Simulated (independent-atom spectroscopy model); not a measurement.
Angle-resolved photoemission from 1.9 nm TaN on InP

Calculated: angle-resolved photoelectron peak ratio of a uniform film on a substrate, with effective attenuation lengths from TPP-2M inelastic mean free paths (nominal band gaps) corrected for elastic scattering by the single-scattering albedo, Dirac-Hartree-Slater cross sections, magic-angle geometry in the dipole approximation. Angles are from the surface normal. Film TaN (13.57 g/cm³) on InP (4.81 g/cm³), photon energy 5414.7 eV, peaks Ta 3d5/2 (film) and In 2p3/2 (substrate).

Attenuation lengths: 3.51 nm for the film peak in the film, 1.79 nm for the substrate peak in the film and 2.98 nm in the substrate.

The ratio is R = R∞·[1 − exp(−d/(L_f cos θ))]/exp(−d/(L_s cos θ)), with L_f and L_s the first two lengths and R∞ = 1.403 the ratio of the bulk signals, which holds the third.

```
emission angle (°)  film/substrate ratio
                 0                  1.70
                10                  1.75
                20                  1.90
                30                  2.22
                40                  2.85
                45                  3.37
                50                  4.17
                55                  5.47
```
